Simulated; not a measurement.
Relaxed HgS (zinc blende):

```yaml
crystal:
  lattice:
    - [0.00000, 2.93793, 2.93793]
    - [2.93793, 0.00000, 2.93793]
    - [2.93793, 2.93793, 0.00000]
  atoms:
    - { symbol: Hg, position: [0.00000, 0.00000, 0.00000] }
    - { symbol: S, position: [0.75000, 0.75000, 0.75000] }
```

Scan: atom 1 (Hg, nearest neighbour S at 2.544 Å; its periodic images, 4.2 Å or more away, move with it) is displaced along Cartesian x, direction (1.000, 0.000, 0.000) in Cartesian axes, by s. The other atoms stay.

These are PBEsol (plane waves to 420 eV, PAW, scalar-relativistic) values and carry that method's errors. k mesh 8×8×8 (Γ-centred), Fermi-Dirac smearing 0.05 eV. Energies are smeared free energies. With partly filled bands, energies and forces of such displacements shift with the k mesh and the smearing. At this level the bands of HgS touch or barely overlap. HgS was relaxed with its symmetry unable to fall. Spin-orbit coupling is left out, though Hg is heavy. The zero of ΔE is the undisplaced structure. The last digit holds for this mesh only.

| s (Å) | ΔE (meV/cell) |
|---|---|
| -0.510 | 346.1 |
| -0.408 | withheld |
| -0.306 | 130.4 |
| -0.204 | 59.5 |
| -0.102 | 15.2 |
| 0.000 | 0.0 |
| 0.102 | 15.2 |
| 0.204 | 59.5 |
| 0.306 | 130.4 |
| 0.408 | withheld |
| 0.510 | 346.1 |

Fit an even polynomial form (powers 2, 4, 6) to the given rows and predict ΔE at s = -0.408.

Least squares on the 9 given rows: ΔE = (1467)·s² + (-940.4)·s⁴ + (1607)·s⁶, in meV/cell with s in Å; root-mean-square residual 0.07 meV/cell. At -0.408 the fit gives 225.6 meV/cell; the calculation gives 225.8 meV/cell, so the interpolation is off by -0.2 (-0.1 %). The quadratic term alone would give 244.2 meV/cell.

(For displaced atoms, the force is minus the slope of the energy, and its curvature is a force constant, which sets phonon frequencies.)
